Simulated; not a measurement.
InN (wurtzite), relaxed and computed with several functionals (plane waves, PAW).

| functional | a (Å) | c (Å) | V (Å³/atom) | ΔH_f (eV/atom) | B₀ by P(V) fit (GPa) | K_Hill (GPa) | G_Hill (GPa) | Θ_D (K) |
|---|---|---|---|---|---|---|---|---|
| PBEsol | 3.537 | 5.713 | 15.47 | 0.01 | 135 | 136 | 54.2 | 375 |
| LDA | 3.503 | 5.664 | 15.05 | -0.12 | 146 | 146 | 56.8 | 382 |
| PBE | 3.581 | 5.788 | 16.07 | 0.13 | 121 | 122 | 53.4 | 374 |

All cells were relaxed under the symmetry of their starts (and spin orders); stability against distortions was not tested throughout. Spin–orbit coupling is left out wherever it is not named.

Potentials: the later of the program's two PAW sets.

The program is a plane-wave DFT code.

Formation energies count from the lowest solids of the elements computed at the same level, not from gases.
